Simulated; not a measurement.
Cr₂CO₂:
```xyz
5
Lattice="2.6879 0.0000 0.0000 -1.3440 2.3278 0.0000 0.0000 0.0000 36.0000" Properties=species:S:1:pos:R:3 pbc="T T F"
O      0.0000     0.0000    15.5925
Cr     1.3440     0.7759    16.7158
C      0.0000     0.0000    18.0000
Cr     0.0000     1.5519    19.2842
O      0.0000     0.0000    20.4075
```
The layer is periodic in x and y and isolated along z.

Relaxed with PBE.

Task: All from PBE (plane waves, PAW), unless another level is named. Give the electronic character.

Result: metallic.

Task: And the work function?

Result: 7.60 eV.

Space group P-3m1 (M2XT2 MXene (hcp sites)-type). The layer was typed in or built on a layer type; whether it exists free-standing was not checked. Symmetry was held in the PBE relaxation; whether a distortion lowers the energy is not shown. The workflow began spin-polarised and lost its moments. No Hubbard U is applied. The compound may be a true metal, but semilocal functionals without U, or a wrong spin order, can also close a gap.

Potentials: the later of the program's two PAW sets.
